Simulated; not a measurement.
In DFT-r²SCAN+D4 with PAW potentials, WS2 in the trigonal phase (R3m; W on 3a, S on 3a, S on 3a) relaxes to a = 3.174 Å, c = 18.817 Å. W has 6 nearest neighbours from 2.41 Å (trigonal prismatic); S on 3a has 3 nearest neighbours from 2.41 Å (trigonal pyramidal); S on 3a has 3 nearest neighbours from 2.41 Å (trigonal pyramidal). Its formation energy from the elements is -0.92 eV/atom, with no fitted shifts.

The Kohn–Sham gap is 1.21 eV (indirect). The screened hybrid HSE06 puts the gap at 1.63 eV. Gap from r²SCAN+D4 with spin–orbit coupling: 1.07 eV. The electron mass is 0.50, 0.62, 0.62 mₑ (principal values). The hole mass is 0.65, 0.65, 0.71 mₑ (principal values).

An equation-of-state fit gives a bulk modulus of 35.1 GPa. The relaxed-ion elastic constants in GPa are C11 = 254, C12 = 59.3, C13 = 10.8, C14 = 3.2, C33 = 40.5, C44 = 13.3. The elastic constants imply a Debye temperature near 288 K. Without the LO–TO term the highest mode at Γ lies at 438 cm⁻¹. Bader charges are W +1.46, S -0.73 e.

The first step of the workflow began from a Materials Project structure, measured or hypothetical; the Crystallography Open Database files this formula in space group No. 160, but the cells were not matched. It is not the phase usual at ambient conditions (space group No. 194). The r²SCAN+D4 relaxation kept the symmetry of its start; whether a distortion lowers the energy is not shown. The run is not spin-polarised. The references are the lowest solids computed at this level, not always the standard phases. Spin–orbit coupling is left out wherever it is not named.

Potentials: the earlier of the program's two PAW sets. The files were generated under PBE; for other functionals the program regenerates the frozen cores, and for LDA and PBEsol the local potential too.
